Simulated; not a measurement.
Q: Name crystals whose computed values (PBEsol (plane waves, PAW)) fall in these windows: electron conductivity mass (mₑ) 0.16 to 0.22; gap (eV) 1.8 to 2.6.

A: 

```json
[
 {"crystal": "Al2ZnSe4, I-4 (Al on 2d, Al on 2b, Zn on 2a, Se on 8g)", "electron conductivity mass (mₑ)": "0.18", "gap (eV)": "2.20"},
 {"crystal": "ZnS, P6_3mc (Pearson symbol hP40)", "electron conductivity mass (mₑ)": "0.17", "gap (eV)": "2.09"},
 {"crystal": "MgSe, zinc blende", "electron conductivity mass (mₑ)": "0.18", "gap (eV)": "2.52"},
 {"crystal": "ZnS, R3m (Pearson symbol hR6)", "electron conductivity mass (mₑ)": "0.17", "gap (eV)": "2.13"},
 {"crystal": "GaN, wurtzite", "electron conductivity mass (mₑ)": "0.17", "gap (eV)": "1.88"}
]
```
Others may fit too.

Not the usual ambient phase: ZnS, P6_3mc (Pearson symbol hP40); ZnS, R3m (Pearson symbol hR6). Standing as an ambient phase not checked: Al2ZnSe4, I-4 (Al on 2d, Al on 2b, Zn on 2a, Se on 8g); MgSe, zinc blende. All cells were relaxed under the symmetry of their starts (and spin orders); stability against distortions was not tested throughout. Spin–orbit coupling is left out wherever it is not named.

Potentials: the later of the program's two PAW sets.
